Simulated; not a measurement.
A scan (energy against volume; even scaling of the relaxed cell, symmetry kept) gave these values. These are PBE (plane waves to 420 eV, PAW, scalar-relativistic) values and carry that method's errors.

| Quantity | Value |
|---|---|
| Bulk modulus B₀ (third-order Birch-Murnaghan fit) | 276 GPa |
| Pressure derivative B₀′ (fit) | 4.2 |
| Equilibrium volume of the fit | 9.58 Å³/atom |

Task: Of these crystals, all scanned alike, which one is it?
A. GaAs (zinc blende)
B. TiN (rock salt)
C. FeNi₃ (Cu3Au type)
D. Cs₂AgBiBr₆ (double-perovskite type, space group Fm-3m)

Result: B, TiN (rock salt). The others have, for the bulk modulus: FeNi3 195 GPa, GaAs 60.4 GPa, Cs2AgBiBr6 20.5 GPa

All were relaxed with their symmetry unable to fall. Relaxed FeNi3 ends ferromagnetic. Spin-orbit coupling is left out. The relaxation of TiN began in Pnma and ended in this group. TiN is run without spin polarisation. Other magnetic orders were not checked, so this need not be the ground state. (This holds for the magnetic or f-shell members.)

(A scan under strain: stresses follow from slopes of the energy per volume, elastic moduli from its curvatures.)
